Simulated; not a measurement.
LiMnO2:
```yaml
crystal:
  lattice:
    - [5.33769, 0.00000, 0.00000]
    - [0.00000, 5.68266, 0.00000]
    - [-2.46841, 0.00000, 4.73188]
  atoms:
    - { symbol: Li, position: [0.00000, 0.61897, 0.75000] }
    - { symbol: Li, position: [0.00000, 0.38103, 0.25000] }
    - { symbol: Mn, position: [0.00000, 0.13327, 0.75000] }
    - { symbol: Mn, position: [0.00000, 0.86673, 0.25000] }
    - { symbol: O, position: [0.75000, 0.64232, 0.00000] }
    - { symbol: O, position: [0.25000, 0.35768, 0.00000] }
    - { symbol: O, position: [0.25000, 0.89747, 0.00000] }
    - { symbol: O, position: [0.75000, 0.10253, 0.00000] }
    - { symbol: Li, position: [0.50000, 0.61897, 0.25000] }
    - { symbol: Li, position: [0.50000, 0.38103, 0.75000] }
    - { symbol: Mn, position: [0.50000, 0.13327, 0.25000] }
    - { symbol: Mn, position: [0.50000, 0.86673, 0.75000] }
    - { symbol: O, position: [0.25000, 0.64232, 0.50000] }
    - { symbol: O, position: [0.75000, 0.35768, 0.50000] }
    - { symbol: O, position: [0.75000, 0.89747, 0.50000] }
    - { symbol: O, position: [0.25000, 0.10253, 0.50000] }
```
The run is spin-polarised; directions of the spins, atom by atom: 0 0 ↑ ↑ 0 0 0 0 0 0 ↓ ↓ 0 0 0 0.

Relaxed with PBEsol. Independent-particle spectrum: no excitons, no local fields, no scissors shift; 0.1 eV broadening on a 5 × 4 × 5 k-mesh, so the heights of sharp peaks may depend on the mesh; ε₁ of the summed bands alone.

**Question.** Tabulate the dielectric function from PBEsol in a plane-wave PAW code.

**Answer.** 

```csv
E (eV),ε₁ xx,ε₂ xx,ε₁ yy,ε₂ yy,ε₁ zz,ε₂ zz
0.0,7.89,0.00,5.67,0.00,7.99,0.00
0.5,8.12,0.00,5.74,0.00,8.20,0.00
1.0,9.11,0.00,5.98,0.00,9.17,0.01
1.5,10.87,3.42,6.93,0.52,10.08,3.66
2.0,8.64,6.01,5.87,1.09,8.17,7.18
2.5,14.75,7.66,6.94,1.16,10.16,3.91
3.0,0.54,15.03,6.04,1.97,5.13,9.12
3.5,-1.90,1.36,5.50,1.14,2.07,2.07
4.0,3.35,2.05,8.58,0.64,8.10,3.13
4.5,1.94,4.00,9.15,6.76,5.06,8.11
5.0,2.03,3.31,4.17,9.62,0.73,7.35
5.5,1.69,2.64,1.93,5.97,0.91,4.14
6.0,3.12,2.79,2.13,5.90,2.91,4.50
6.5,1.77,3.62,1.20,5.30,1.05,5.71
7.0,1.29,3.24,1.49,4.25,-0.06,4.92
7.5,0.85,2.39,1.08,4.96,-0.54,3.34
8.0,1.32,2.35,-0.35,3.72,0.08,2.86
8.5,1.18,2.05,0.17,2.92,-0.32,2.30
9.0,1.47,2.16,0.47,2.90,0.43,2.17
9.5,0.73,2.34,0.45,2.49,0.07,2.45
10.0,1.32,1.73,0.31,1.95,0.32,1.47
10.5,1.41,1.83,0.73,2.04,0.69,1.39
11.0,1.53,1.91,0.72,1.80,1.06,1.36
11.5,1.27,2.08,0.98,1.67,1.12,1.68
12.0,1.36,2.10,1.35,2.07,1.15,1.68
```

**Question.** Treat ε xx at 2.1 eV (7.35 + 4.68i) as a scalar, although x is not a principal axis of this monoclinic cell and the xz component is left out. Find n, k, the normal reflectivity and the absorption coefficient.

**Answer.** n = 2.83, k = 0.826, R = 26 %, α = 2kE/ħc = 180000 cm⁻¹.

With all bands, ε∞ without local fields is 8.15 (xx), 5.92 (yy), 8.24 (zz). DFPT, with local fields, gives 8.31 (xx), 4.48 (yy), 8.23 (zz).

Space group P2/c as relaxed with this spin order, Pmmn before it. The first step of the workflow began from a Materials Project structure, measured or hypothetical; the Crystallography Open Database files this formula in space group No. 59, but the cells were not matched. Whether it is the stable phase at ambient conditions was not checked. Symmetry was held in the PBEsol relaxation, as lowered by the spin order; whether a distortion lowers the energy is not shown. Spin order of the final state: antiferromagnetic, chosen from 5 collinear starts compared on coarse meshes (ties went to the first, and starts can fall back to one state), not a proven ground state. No Hubbard U is applied.

Potentials: the later of the program's two PAW sets.
